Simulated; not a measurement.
GdHSe:
```
CELL_PARAMETERS angstrom
      3.88226     0.00000     0.00000
     -1.94113     3.36213     0.00000
      0.00000     0.00000     3.95382
ATOMIC_POSITIONS crystal
  Gd 0.00000 0.00000 0.00000
  H  0.33333 0.66667 0.00000
  Se 0.66667 0.33333 0.50000
```
The run started spin-polarised and ended ferromagnetic.

Relaxed with r²SCAN. Special points in fractions of this cell's reciprocal vectors: Γ (0.000, 0.000, 0.000); M (0.500, 0.000, 0.000); K (0.333, 0.333, 0.000); A (0.000, 0.000, 0.500); L (0.500, 0.000, 0.500); H (0.333, 0.333, 0.500).

**Question.** List the band energies nearest the valence-band maximum at these points for plane-wave PAW r²SCAN.

**Answer.** In eV from the valence-band maximum; about four levels below and three above (degenerate sets whole), none deeper than 8.9 eV; points with the same levels are listed once.

```csv
k,below,above
Γ ↑,-3.53 -1.66 -1.66 -1.59,1.67 3.98 3.98
M ↑,-4.71 -2.48 -2.26 -1.39,3.10 3.46 4.60
K ↑,-4.47 -3.97 -2.44 -0.79,2.20 3.06 3.27
A ↑,-4.69 -1.22 -1.22 0.00,1.83 1.83 3.95 3.95
L ↑,-4.04 -3.56 -3.05 -2.46,4.00 5.05 5.15
H ↑,-4.05 -3.62 -3.09 -2.44,4.41 4.55 5.45
Γ ↓,-3.70 -1.69 -1.59 -1.59,1.50 2.29 2.29
M ↓,-5.10 -2.49 -2.13 -1.53,1.95 2.26 2.31
K ↓,-4.21 -3.83 -2.50 -1.12,2.11 2.20 2.34
A ↓,-6.15 -1.37 -1.37 -0.74,2.20 2.36 2.36
L ↓,-3.87 -3.44 -2.85 -2.37,2.19 2.28 2.34
H ↓,-3.95 -3.36 -2.93 -2.24,2.19 2.29 2.31
```

Space group P-6m2. The first step of the workflow began from a Materials Project structure, measured or hypothetical; the Crystallography Open Database copy checked does not list it. Its standing as an ambient phase is unchecked. The cell was relaxed with r²SCAN under the symmetry of its start; whether a distortion lowers the energy is not shown. Spin order of the final state: ferromagnetic, which is not the lowest found: on coarse meshes, all three antiferromagnetic orders tried came out slightly lower in energy, with wider gaps (about 2.0 to 2.2 eV, against 1.5 eV here). The 4f shell is in the valence, and the state reached may lie above the lowest one. Other orbital occupations within this spin state were not tried. No Hubbard U is applied. Scalar-relativistic: spin–orbit coupling is off unless named, which matters more the heavier the elements.

Potentials: the later of the program's two PAW sets.
